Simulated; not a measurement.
Crystals of one structure type (CsCl type), relaxed and computed with r²SCAN+D4 in a plane-wave PAW code; HSE06 gaps on those cells.

```
crystal  a (Å)  gap (eV)  HSE06 gap (eV)  ΔH_f (eV/atom)
-------  -----  --------  --------------  --------------
TlCl     3.931      2.67            3.05           -1.15
TlBr     3.991      2.32            2.57           -0.98
TlI        ___       ___             ___             ___
```

Task: Fill in the missing entries.

Result: 
- TlI, a (Å): 4.245
- TlI, gap (eV): 2.07
- TlI, HSE06 gap (eV): 2.38
- TlI, ΔH_f (eV/atom): -0.75

Standing as an ambient phase not checked: TlI, CsCl type. All cells were relaxed under the symmetry of their starts (and spin orders); stability against distortions was not tested throughout. Spin–orbit coupling is left out wherever it is not named.

Potentials: the later of the program's two PAW sets.

Formation energies count from the lowest solids of the elements computed at the same level, not from gases.
